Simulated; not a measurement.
# ThTl3: 15 steps of 3.0 fs from 800 K

Method: DFT, PBEsol, all-electron LAPW, scalar-relativistic.

Command: `dft run input.yaml --threads 2 --pin off --max-ram 6144MiB --backend cpu --events-out ev --progress --plain --runs-dir out` The run took 12 min on 2 threads of Arm Neoverse V1, on a shared host, peak memory 0.71 GiB.

```yaml
crystal:
  lattice:
    - [4.748, 0.0, 0.0]
    - [0.0, 4.748, 0.0]
    - [0.0, 0.0, 4.748]
  atoms:
    - { symbol: Th, position: [0.0, 0.0, 0.0] }
    - { symbol: Tl, position: [0.0, 0.5, 0.5] }
    - { symbol: Tl, position: [0.5, 0.0, 0.5] }
    - { symbol: Tl, position: [0.5, 0.5, 0.0] }
kpoints:
  mp_grid: { grid: [4, 4, 4] }
scf:
  occupations: { method: fermi_dirac, width: 0.08 }
hamiltonian:
  xc: pbesol
  pseudopotentials: { kind: all_electron, lapw: { basis_error: 0.001 } }
output:
  forces: true
  stress: true
md:
  timestep: 3.0
  n_steps: 15
  ensemble: nve
  temperature: 800
  initial_velocities: maxwell_boltzmann
  seed: 597051
```

No spin–orbit coupling, which matters for the heavy atoms here.

The geometry is COD entry 1540061, unchecked; take it as a test cell.

Each frame lists Cartesian positions (Å) and forces (eV/Å). Free energies count from the first step, -2371009.5733 eV.

Step 0 (t = 0.0 fs): E = 0.0 meV, T = 800 K, conserved energy 0.0 meV

```
Th    0.0000    0.0000    0.0000     0.000   0.000   0.000
Tl    0.0000    2.3740    2.3740     0.000   0.000   0.000
Tl    2.3740    0.0000    2.3740     0.000   0.000   0.000
Tl    2.3740    2.3740    0.0000     0.000   0.000   0.000
```

Step 1 (t = 3.0 fs): E = +0.7 meV, T = 798 K, conserved energy 0.0 meV

```
Th    0.0006    0.0026   -0.0050    -0.012  -0.048   0.043
Tl    0.0018    2.3648    2.3749    -0.007   0.054  -0.019
Tl    2.3791    0.0064    2.3772    -0.014  -0.025  -0.027
Tl    2.3664    2.3738    0.0016     0.033   0.019   0.003
```

Step 2 (t = 6.0 fs): E = +2.9 meV, T = 793 K, conserved energy 0.0 meV

```
Th    0.0012    0.0053   -0.0100    -0.024  -0.096   0.086
Tl    0.0037    2.3556    2.3759    -0.014   0.107  -0.038
Tl    2.3841    0.0129    2.3804    -0.029  -0.050  -0.055
Tl    2.3589    2.3736    0.0031     0.066   0.039   0.006
```

Step 3 (t = 9.0 fs):

```
Th    0.0017    0.0079   -0.0150
Tl    0.0055    2.3464    2.3768
Tl    2.3891    0.0193    2.3836
Tl    2.3514    2.3734    0.0047
```

Step 4 (t = 12.0 fs): E = +11.4 meV, T = 771 K, conserved energy 0.0 meV

```
Th    0.0023    0.0104   -0.0199    -0.048  -0.190   0.171
Tl    0.0073    2.3373    2.3777    -0.027   0.213  -0.075
Tl    2.3942    0.0257    2.3867    -0.058  -0.100  -0.109
Tl    2.3439    2.3733    0.0062     0.132   0.077   0.013
```

Step 5 (t = 15.0 fs): E = +17.7 meV, T = 754 K, conserved energy 0.0 meV

```
Th    0.0029    0.0129   -0.0248    -0.059  -0.237   0.213
Tl    0.0091    2.3283    2.3786    -0.033   0.266  -0.094
Tl    2.3992    0.0320    2.3898    -0.072  -0.125  -0.135
Tl    2.3365    2.3731    0.0078     0.165   0.096   0.016
```

Step 6 (t = 18.0 fs): E = +25.3 meV, T = 735 K, conserved energy 0.0 meV

```
Th    0.0034    0.0152   -0.0296    -0.070  -0.282   0.255
Tl    0.0109    2.3194    2.3794    -0.039   0.318  -0.112
Tl    2.4041    0.0383    2.3928    -0.087  -0.150  -0.161
Tl    2.3291    2.3731    0.0094     0.197   0.114   0.019
```

Step 7 (t = 21.0 fs): E = +34.0 meV, T = 712 K, conserved energy 0.0 meV

```
Th    0.0039    0.0175   -0.0343    -0.081  -0.327   0.296
Tl    0.0127    2.3106    2.3802    -0.045   0.370  -0.131
Tl    2.4091    0.0445    2.3958    -0.103  -0.175  -0.187
Tl    2.3218    2.3730    0.0110     0.229   0.132   0.022
```

Step 8 (t = 24.0 fs): E = +43.9 meV, T = 687 K, conserved energy 0.0 meV

```
Th    0.0043    0.0197   -0.0389    -0.091  -0.371   0.336
Tl    0.0145    2.3020    2.3809    -0.051   0.421  -0.149
Tl    2.4139    0.0506    2.3987    -0.118  -0.200  -0.212
Tl    2.3147    2.3730    0.0126     0.260   0.149   0.025
```

Step 9 (t = 27.0 fs): E = +54.7 meV, T = 659 K, conserved energy 0.0 meV

```
Th    0.0048    0.0217   -0.0433    -0.101  -0.413   0.375
Tl    0.0162    2.2936    2.3815    -0.056   0.471  -0.166
Tl    2.4188    0.0567    2.4015    -0.134  -0.224  -0.236
Tl    2.3076    2.3731    0.0142     0.291   0.166   0.028
```

Step 10 (t = 30.0 fs): E = +66.3 meV, T = 629 K, conserved energy 0.0 meV

```
Th    0.0052    0.0235   -0.0476    -0.110  -0.454   0.413
Tl    0.0179    2.2854    2.3821    -0.061   0.520  -0.183
Tl    2.4235    0.0626    2.4042    -0.150  -0.248  -0.259
Tl    2.3007    2.3733    0.0158     0.321   0.182   0.030
```

Step 11 (t = 33.0 fs): E = +78.7 meV, T = 598 K, conserved energy 0.0 meV

```
Th    0.0055    0.0252   -0.0518    -0.119  -0.493   0.449
Tl    0.0196    2.2774    2.3826    -0.065   0.568  -0.200
Tl    2.4283    0.0685    2.4068    -0.167  -0.272  -0.282
Tl    2.2939    2.3735    0.0174     0.351   0.197   0.032
```

Step 12 (t = 36.0 fs): E = +91.6 meV, T = 564 K, conserved energy +0.1 meV

```
Th    0.0058    0.0267   -0.0558    -0.127  -0.530   0.485
Tl    0.0213    2.2696    2.3831    -0.069   0.615  -0.216
Tl    2.4329    0.0742    2.4092    -0.183  -0.296  -0.303
Tl    2.2872    2.3738    0.0190     0.379   0.211   0.035
```

Step 13 (t = 39.0 fs): E = +105.0 meV, T = 530 K, conserved energy +0.1 meV

```
Th    0.0061    0.0280   -0.0596    -0.135  -0.564   0.518
Tl    0.0229    2.2621    2.3834    -0.072   0.660  -0.231
Tl    2.4375    0.0799    2.4116    -0.200  -0.319  -0.324
Tl    2.2807    2.3742    0.0207     0.407   0.224   0.036
```

Step 14 (t = 42.0 fs): E = +118.6 meV, T = 495 K, conserved energy +0.1 meV

```
Th    0.0063    0.0291   -0.0632    -0.141  -0.597   0.550
Tl    0.0245    2.2549    2.3836    -0.075   0.703  -0.245
Tl    2.4419    0.0853    2.4138    -0.218  -0.341  -0.343
Tl    2.2744    2.3747    0.0224     0.434   0.235   0.038
```

Step 15 (t = 45.0 fs): E = +132.4 meV, T = 459 K, conserved energy +0.1 meV

```
Th    0.0064    0.0300   -0.0666    -0.147  -0.627   0.580
Tl    0.0261    2.2480    2.3838    -0.078   0.744  -0.258
Tl    2.4463    0.0907    2.4158    -0.235  -0.363  -0.361
Tl    2.2683    2.3753    0.0241     0.460   0.245   0.039
```

(1) Give the energy and forces of step 3.

(2) What is the mean temperature over the last 8 frames?

Results:

(1) E = +6.5 meV, T = 783 K, conserved energy 0.0 meV
```
Th    0.0017    0.0079   -0.0150    -0.036  -0.143   0.129
Tl    0.0055    2.3464    2.3768    -0.020   0.160  -0.057
Tl    2.3891    0.0193    2.3836    -0.043  -0.075  -0.082
Tl    2.3514    2.3734    0.0047     0.100   0.058   0.010
```

(2) 578 K; so short a run of so small a cell isn't equilibrated.
